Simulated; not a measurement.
LiI (rock salt, Fm-3m) at seven volumes, PBEsol (plane waves, PAW), scaled uniformly. One row is withheld.

```csv
V (Å³/atom),P (GPa),gap on the k-mesh (eV)
23.388,2.64,4.32
24.159,1.61,4.32
24.930,0.74,4.32
25.701,0.00,4.32
26.472,?,?
27.244,-1.15,4.11
28.015,-1.60,4.01
```

Problem. Fit the shown pressures and predict the withheld one.

Solution. P = (3/2)B₀(x^(7/2) − x^(5/2))[1 + (3/4)(B′ − 4)(x − 1)] with x = (V₀/V)^(2/3). Least squares on the six rows gives V₀ = 25.703 Å³/atom, B₀ = 22.6 GPa, B′ = 4.54. At V = 26.472, x = 0.9805 and P = -0.62 GPa. The run itself gave -0.62 GPa.

Problem. Do the same for the gap.

Solution. A parabola in y = ln(V/V₀) gives E_g = 4.29 + (-1.8)y + (-17)y² eV; at y = 0.0295 that is 4.22 eV. The run gave 4.23 eV. The close match is partly luck: the gap is flat up to V₀ and then falls steeply, a kink that marks a change of band edge, and no single parabola describes it. At V₀ itself the fit gives 4.29 eV where the run gave 4.32 eV.

The cell was relaxed with PBEsol under the symmetry of its start; of distortions, only those at the zone centre were tested. Scalar-relativistic: spin–orbit coupling is off unless named, which matters more the heavier the elements.

Potentials: the later of the program's two PAW sets.
